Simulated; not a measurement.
With PBE+D3(BJ) (plane waves, PAW), BeSnN$_{2}$ in the trigonal phase (R-3m; Be on 3a, Sn on 3b, N on 6c) relaxes to a = 3.040 Å, c = 14.364 Å. Be has 6 nearest neighbours from 2.07 Å (octahedral); Sn has 6 nearest neighbours from 2.19 Å (octahedral); N has 6 nearest neighbours from 2.07 Å (octahedral). Its formation energy from the elements is 0.15 eV/atom, with no fitted shifts.

It is gapped at this level: 1.62 eV (indirect). Gap from PBE+D3(BJ) with spin–orbit coupling: 1.62 eV. The electron mass is 0.32, 0.32, 0.75 mₑ (principal values).

The bulk modulus is 196 GPa.

The start of the workflow was typed in or built on a structure type; neither database checked (COD, Materials Project) lists it. Its standing as an ambient phase is unchecked. The PBE+D3(BJ) relaxation kept the symmetry of its start; whether a distortion lowers the energy is not shown. The references are the lowest solids computed at this level, not always the standard phases (solids in place of the gases). Spin–orbit coupling is left out wherever it is not named.

Potentials: the earlier of the program's two PAW sets.
